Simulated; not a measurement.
Task: MoN (NiAs type, P6_3/mmc) is relaxed with PBEsol (plane waves, PAW). What lattice parameters of the conventional cell result?

Result: a = 2.831 Å, c = 5.636 Å.

Task: Is it a metal or does it have a gap at this level?

Result: No gap at this level.

The first step of the workflow began from a Materials Project structure, measured or hypothetical; the Crystallography Open Database copy checked does not list it. COD files the formula under space group No. 186, so this cell is another polymorph or a model. Its standing as an ambient phase is unchecked. The PBEsol relaxation kept the symmetry of its start; its stability against distortions is not shown here. No spin polarisation was allowed. Spin–orbit coupling is left out wherever it is not named.

Potentials: the later of the program's two PAW sets.
